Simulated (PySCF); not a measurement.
A molecule or ion has these computed properties:

| Quantity | Result |
|---|---|
| mean static polarisability (B3LYP/def2-TZVPD, PySCF; gas phase, geometry B3LYP-D3(BJ)/def2-SVP) | 37.6 bohr³ |
| highest occupied level (PBE/def2-TZVPD, PySCF; gas phase, geometry B3LYP-D3(BJ)/def2-SVP) | -14.91 eV |
| highest occupied level (B3LYP/def2-TZVPD, PySCF; gas phase, geometry B3LYP-D3(BJ)/def2-SVP) | -16.14 eV |
| mean static polarisability (PBE/def2-TZVPD, PySCF; gas phase, geometry B3LYP-D3(BJ)/def2-SVP) | 38.3 bohr³ |
| orbital gap (B3LYP/def2-TZVPD, PySCF; gas phase, geometry B3LYP-D3(BJ)/def2-SVP) | 5.77 eV |
| orbital gap (PBE/def2-TZVPD, PySCF; gas phase, geometry B3LYP-D3(BJ)/def2-SVP) | 3.87 eV |

Question: Identify it.
(A) CH3CdFS (SMILES C[S][Cd][F])
(B) CaF2 (SMILES [F][Ca][F])
(C) H2BeClN (SMILES [NH2][Be][Cl])
(D) CCl2F⁺, singlet cation (SMILES F[C+](Cl)Cl)

Answer: D, the cation CCl2F⁺ (SMILES F[C+](Cl)Cl), whose positive charge pulls its levels far down. The others are neutral and differ: CaF2 (SMILES [F][Ca][F]) has highest occupied level -7.08 eV (PBE/def2-TZVPD, PySCF; gas phase, geometry PBE0-D3(BJ)/def2-TZVP) and highest occupied level -8.71 eV (B3LYP/def2-TZVPD, PySCF; gas phase, geometry PBE0-D3(BJ)/def2-TZVP); H2BeClN (SMILES [NH2][Be][Cl]) has highest occupied level -7.39 eV (B3LYP/def2-TZVPD, PySCF; gas phase, geometry PBE0-D3(BJ)/def2-TZVP) and orbital gap 6.66 eV (B3LYP/def2-TZVPD, PySCF; gas phase, geometry PBE0-D3(BJ)/def2-TZVP); CH3CdFS (SMILES C[S][Cd][F]) has highest occupied level -5.90 eV (PBE/def2-TZVPD, PySCF) and orbital gap 3.19 eV (PBE/def2-TZVPD, PySCF).
